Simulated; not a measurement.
Q: YSi2Pd2 in space group I4/mmm (No. 139; Y on 2a, Si on 4e, Pd on 4d) is relaxed with plane-wave PAW r²SCAN. What lattice parameters of the conventional cell result?

A: a = 4.134 Å, c = 9.930 Å.

Q: Give the free coordinates with the occupied sites.

A: In one choice of origin and axes:

```tsv
atom	site	symmetry	x	y	z
Y	2a	4/mmm	0.0000	0.0000	0.0000
Si	4e	4mm	0.0000	0.0000	0.3830
Pd	4d	-4m2	0.0000	0.5000	0.2500
```

Q: Is it a metal or does it have a gap at this level?

A: No gap at this level.

The workflow started from a Materials Project entry (that database holds measured and hypothetical structures alike); the Crystallography Open Database files this formula in space group No. 139, but the cells were not matched. Its standing as an ambient phase is unchecked. The r²SCAN relaxation kept the symmetry of its start; its stability against distortions is not shown here. The run is not spin-polarised. Spin–orbit coupling is left out wherever it is not named.

Potentials: the later of the program's two PAW sets.
